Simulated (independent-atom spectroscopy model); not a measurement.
# X-ray reflectivity of TiSi₂ / CoSi₂ / MoS₂ / Al₂O₃ / Si

Simulated: specular X-ray reflectivity by Parratt recursion with Névot-Croce roughness and Henke factors; no beam divergence or background; θ is the grazing angle of incidence, not 2θ. Photon energy 8047.8 eV; layers from the top.

| layer | density (g/cm³) | thickness (nm) | roughness of its top (nm) |
| --- | --- | --- | --- |
| TiSi₂ | 3.45 | 3.29 | 0.29 |
| CoSi₂ | 4.47 | 7.32 | 0.29 |
| MoS₂ | 4.76 | 24.1 | 0.5 |
| Al₂O₃ | 3.52 | 40.9 | 0.2 |
| Si | 2.33 | substrate | 0.75 |

(θ (°), log₁₀ R): (0.060, -0.01), (0.070, -0.01), (0.080, -0.01), (0.090, -0.02), (0.100, -0.02), (0.110, -0.02), (0.120, -0.02), (0.130, -0.03), (0.140, -0.03), (0.150, -0.03), (0.160, -0.03), (0.170, -0.04), (0.180, -0.04), (0.190, -0.05), (0.200, -0.05), (0.210, -0.06), (0.220, -0.06), (0.230, -0.07), (0.240, -0.08), (0.250, -0.09), (0.260, -0.10), (0.270, -0.12), (0.280, -0.15), (0.290, -0.20), (0.300, -0.28), (0.310, -0.49), (0.320, -0.75), (0.330, -1.22), (0.340, -1.27), (0.350, -1.00), (0.360, -1.12), (0.370, -1.42), (0.380, -1.48), (0.390, -1.54), (0.400, -1.89), (0.410, -1.96), (0.420, -1.59), (0.430, -1.47), (0.440, -1.58), (0.450, -1.82), (0.460, -1.90), (0.470, -1.86), (0.480, -1.96), (0.490, -2.32), (0.500, -2.58), (0.510, -2.22), (0.520, -2.01), (0.530, -2.02), (0.540, -2.20), (0.550, -2.38), (0.560, -2.36), (0.570, -2.32), (0.580, -2.46), (0.590, -2.89), (0.600, -3.54), (0.610, -2.98), (0.620, -2.66), (0.630, -2.64), (0.640, -2.80), (0.650, -2.97)

The reflectivity stays below one half from 0.31° on. Away from its ends the grid shows 6 minima deeper than 0.02 in log₁₀ R, and log₁₀ R is -3.0 at 0.65°.
